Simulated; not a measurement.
Consider the following.

Co3S4:
```
Co3S4
1.0
    0.00000     4.72307     4.72307
    4.72307     0.00000     4.72307
    4.72307     4.72307     0.00000
Co S
6 8
Direct
  0.87500   0.37500   0.37500
  0.37500   0.37500   0.37500
  0.37500   0.37500   0.87500
  0.37500   0.87500   0.37500
  0.75000   0.75000   0.75000
  0.00000   0.00000   0.00000
  0.13681   0.13681   0.58958
  0.61319   0.16042   0.61319
  0.58958   0.13681   0.13681
  0.61319   0.61319   0.61319
  0.13681   0.58958   0.13681
  0.61319   0.61319   0.16042
  0.13681   0.13681   0.13681
  0.16042   0.61319   0.61319
```
The run is spin-polarised; directions of the spins, atom by atom: 0 0 0 0 ↓ ↑ 0 0 0 0 0 0 0 0.

This is the r²SCAN-relaxed structure.

Q: All from r²SCAN (plane waves, PAW), unless another level is named. Estimate the band gap.

A: 0.48 eV (indirect).

Q: What about the smallest direct gap on the standard path?

A: 0.62 eV.

Q: Give the formation energy from the elements (no fitted shifts).

A: -0.54 eV/atom.

Q: Next, the conduction-band minimum?

A: close to the X–U line, about 31 % of the way from X.

Q: Give the valence-band maximum.

A: at L.

Space group Fd-3m. The workflow started from a Materials Project entry (that database holds measured and hypothetical structures alike); the Crystallography Open Database files this formula in space group No. 227, but the cells were not matched. Whether it is the stable phase at ambient conditions was not checked. The r²SCAN relaxation kept the symmetry of its start, as lowered by the spin order; whether a distortion lowers the energy is not shown. Magnetic state: antiferromagnetic, chosen from 2 collinear starts compared on coarse meshes (ties went to the first, and starts can fall back to one state), not a proven ground state. Other orbital occupations within this spin state were not tried. No Hubbard U is applied. Point labels follow the cell and symmetry of the run, lower than the named group. The references are the lowest solids computed at this level, not always the standard phases.

Potentials: the later of the program's two PAW sets.
